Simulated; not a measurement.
Here is the system:

CaO:
Space group Fm-3m (No. 225); a = 4.8308 Å, b = 4.8308 Å, c = 4.8308 Å, α = 90.00°, β = 90.00°, γ = 90.00°

| atom | site | symmetry | x | y | z |
|---|---|---|---|---|---|
| Ca | 4a | m-3m | 0.0000 | 0.0000 | 0.0000 |
| O | 4b | m-3m | 0.5000 | 0.5000 | 0.5000 |
(The calculation used a cell of 2 atoms; values per cell refer to that cell.)

This is the PBE-relaxed structure.

**Question.** All from PBE in a plane-wave PAW code, unless another level is named. Give the Born charges (a third of the trace).

**Answer.** Ca +2.35, O -2.35 e.

**Question.** Predict the static dielectric constant ε0 (ions relaxed, cell fixed).

**Answer.** 16.7.

**Question.** Predict the electronic dielectric constant ε∞ (DFPT).

**Answer.** 3.79.

**Question.** Next, the Bader charges?

**Answer.** Ca +1.48, O -1.48 e.

The PBE relaxation kept the symmetry of its start; phonons on a q-mesh show no instability.

Potentials: the later of the program's two PAW sets.
